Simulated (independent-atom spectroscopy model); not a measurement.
**Ge₂Os: ion backscattering**

Material: Ge₂Os, density 11.8 g/cm³ (from a DFT-relaxed cell). Simulated ion backscattering from a thin film (Rutherford cross sections with L'Ecuyer screening, mean atomic weights, no energy loss or resonances); ideal resolution, and atoms about as light as the ion give no peak.

Input settings:

```yaml
task: "rbs"
elements: ["Ge", "Os"]
counts: [2, 1]
density: 11.8   # g/cm^3
ion: "H"
ion_energy: 0.3   # MeV
scattering_angle: 160   # deg
```

Conditions: 0.3 MeV ¹H ions, scattering angle 160°.

| energy (keV) | assignment | relative intensity | kinematic factor | cross section (b/sr) |
| --- | --- | --- | --- | --- |
| 284.3 | Ge | 36.8 | 0.9476 | 15.4 |
| 293.9 | Os | 100.0 | 0.9797 | 83.7 |
